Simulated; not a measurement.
BeS (zinc blende, space group No. 216) under volume change, DFT-LDA with PAW potentials, scaled uniformly.

```tsv
V (Å³/atom)	E − E(relaxed) (meV/atom)	P (GPa)	gap on the k-mesh (eV)
12.551	41.3	11.50	2.59
12.964	17.5	7.10	2.67
13.378	…	…	…
13.792	0.0	0.00	2.82
14.206	3.8	-2.86	2.89
14.619	14.4	-5.33	2.95
15.033	…	…	…
```

Problem. Fill in the missing entries.

Solution. 
- 13.378, E − E(relaxed) (meV/atom): 4.2
- 13.378, P (GPa): 3.30
- 13.378, gap on the k-mesh (eV): 2.75
- 15.033, E − E(relaxed) (meV/atom): 31.0
- 15.033, P (GPa): -7.48
- 15.033, gap on the k-mesh (eV): 3.00

Problem. What does a third-order Birch–Murnaghan fit give for V₀, B₀ and B′?

Solution. V₀ = 13.79 Å³/atom, B₀ = 102 GPa, B′ = 3.8.

Problem. How does the gap respond to pressure near equilibrium?

Solution. dE_g/d ln V ≈ 2.3 eV, so dE_g/dP = −(dE_g/d ln V)/B₀ ≈ -22 meV/GPa (for the gap sampled on this mesh).

Space group F-43m (zinc blende). The cell was relaxed with LDA under the symmetry of its start; phonons on a q-mesh show no instability.

Potentials: the later of the program's two PAW sets.
